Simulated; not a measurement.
KRb2BiF6 in space group Fm-3m (No. 225; K on 4b, Rb on 8c, Bi on 4a, F on 24e) at seven volumes, the unnamed program at the LDA level (PAW), atoms relaxed in a fixed cubic cell at each. One row is withheld.

```csv
V (Å³/atom),P (GPa)
18.086,4.88
18.682,2.93
19.279,1.32
19.875,0.00
20.471,-1.08
21.067,?
21.664,-2.66
```

Q: Fit the shown pressures and predict the withheld one.

A: P = (3/2)B₀(x^(7/2) − x^(5/2))[1 + (3/4)(B′ − 4)(x − 1)] with x = (V₀/V)^(2/3). Least squares on the six rows gives V₀ = 19.876 Å³/atom, B₀ = 39.6 GPa, B′ = 5.71. At V = 21.067, x = 0.9619 and P = -1.95 GPa. The run itself gave -1.95 GPa.

The first step of the workflow began from a Materials Project structure, measured or hypothetical; the Crystallography Open Database files this formula in space group No. 225, but the cells were not matched. Its standing as an ambient phase is unchecked. The cell was relaxed with LDA under the symmetry of its start. At this level the phase is dynamically unstable (imaginary phonons). Scalar-relativistic: spin–orbit coupling is off unless named, which matters more the heavier the elements.

Potentials: the later of the program's two PAW sets.
